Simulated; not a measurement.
hypothetical SiO2 (CdI2 type)

```
CELL_PARAMETERS angstrom
      2.67867     0.00000     0.00000
     -1.33934     2.31980     0.00000
      0.00000     0.00000    10.92229
ATOMIC_POSITIONS crystal
  Si 0.00000 0.00000 0.00000
  Si 0.00000 0.00000 0.50000
  O  0.66667 0.33333 0.08352
  O  0.66667 0.33333 0.58352
  O  0.33333 0.66667 0.41648
  O  0.33333 0.66667 0.91648
```

The atoms are displaced by Q × the pattern below (from a DFPT mode at A = (0.0, 0.0, 0.5), largest move 1; Q in Å), at fixed cell. It is one choice among 2 degenerate patterns. (q is in reciprocal vectors of the primitive cell; the cell shown is doubled to hold the pattern.)

```csv
atom,x,y,z
O3,0.000,1.000,0.000
O4,0.000,-1.000,0.000
O5,0.000,1.000,0.000
O6,0.000,-1.000,0.000
```

Atoms not listed stay in place.

Method: PBEsol (plane waves to 420 eV, PAW, scalar-relativistic). k mesh 14×14×3 (Γ-centred), Fermi-Dirac smearing 0.05 eV. Energies are smeared free energies. SiO2 was placed on the CdI2 prototype; in this space group it isn't among the measured cells at hand, so it is a hypothetical phase, unless it forms under other conditions; the measured ambient cells at hand have space group No. 92 or 136 or 152 or 180. SiO2 was relaxed with its symmetry unable to fall. ΔE is measured from the undisplaced structure.

```
Q (Å)   ΔE (eV/cell)
------  ------------
-0.100         0.346
-0.067         0.154
-0.033         0.038
0.000          0.000
0.033          0.038
0.067          0.154
0.100          0.346
```

Problem. Which DFPT wavenumber at A = (0.0, 0.0, 0.5) belongs to this mode?
A. 688 cm⁻¹
B. 543 cm⁻¹
C. 15 cm⁻¹
D. 947 cm⁻¹

Solution. B, 543 cm⁻¹. The curvature of the scan gives 543 cm⁻¹

(For displaced atoms, the force is minus the slope of the energy, and its curvature is a force constant, which sets phonon frequencies.)
